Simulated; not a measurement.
CoPtO$_{2}$:
```
CELL_PARAMETERS angstrom
      1.40445     0.81086     5.90416
     -1.40445     0.81086     5.90416
      0.00000    -1.62172     5.90416
ATOMIC_POSITIONS crystal
  Co 0.50000 0.50000 0.50000
  Pt 0.00000 0.00000 0.00000
  O  0.11223 0.11223 0.11223
  O  0.88777 0.88777 0.88777
```

Relaxed with PBEsol. Special points in fractions of this cell's reciprocal vectors: Γ (0.000, 0.000, 0.000); T (0.500, 0.500, 0.500); H2 (0.821, 0.179, 0.500); H0 (0.500, -0.179, 0.179); L (0.500, 0.000, 0.000); S0 (0.340, -0.340, 0.000); S2 (0.660, 0.000, 0.340); F (0.500, 0.000, 0.500).

Task: List the band energies nearest the Fermi level at these points for plane-wave PAW PBEsol.

Result: In eV from the Fermi level; about four levels below and three above (degenerate sets whole), none deeper than 8.9 eV; points with the same levels are listed once.

```
k                           below           above
--  -----------------------------  --------------
Γ   -2.00 -2.00 -1.70 -1.70 -1.56  1.85 1.85 2.77
T   -1.92 -1.92 -0.89 -0.80 -0.80  1.39 1.39 3.98
H2        -2.48 -1.56 -1.36 -0.97  0.45 1.02 1.57
L         -1.53 -1.25 -1.00 -0.03  1.01 1.27 1.29
S0        -2.49 -1.57 -1.36 -0.95  0.43 1.04 1.54
F         -1.92 -1.25 -1.04 -0.03  0.14 1.72 2.23
```

Space group R-3m. The PBEsol relaxation kept the symmetry of its start; of distortions, only those at the zone centre were tested. No spin polarisation was allowed. No Hubbard U is applied. Without spin polarisation and U, an open-shell compound can come out a false metal. Spin–orbit coupling is left out wherever it is not named.

Potentials: the later of the program's two PAW sets.
